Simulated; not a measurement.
Input and command of a plane-wave DFT calculation:

```yaml
crystal:
  lattice:
    - [0.0, 3.20195, 3.20195]
    - [3.20195, 0.0, 3.20195]
    - [3.20195, 3.20195, 0.0]
  atoms:
    - { symbol: Li, position: [0.25, 0.25, 0.25] }
    - { symbol: Li, position: [0.75, 0.75, 0.75] }
    - { symbol: Li, position: [0.5, 0.5, 0.5] }
    - { symbol: Ag, position: [0.0, 0.0, 0.0] }
basis:
  ecutwfc: 500
kpoints:
  mp_grid: { grid: [6, 6, 6] }
hamiltonian:
  xc: r2scan
scf:
  occupations: { method: gaussian, width: 0.1 }
output:
  forces: true
  stress: true
  eigenvalues: true
```

```bash
dft run input.yaml --threads 2 --pin off --max-ram 5120MiB --backend cpu --events-out ev --progress --plain --runs-dir out
```

Processor: Arm Neoverse V2, 2 threads, on a host shared with other jobs.

Question: How long does it run, and how much memory does it take?

Answer: About 1.7 s on 2 threads of Arm Neoverse V2, with other jobs on the host, peak memory 0.51 GiB. It solves 18 bands at 16 k points (the mesh reduced by the symmetry that the task leaves, which can be less than the crystal's) with about 1687 plane waves, in 6 SCF iterations.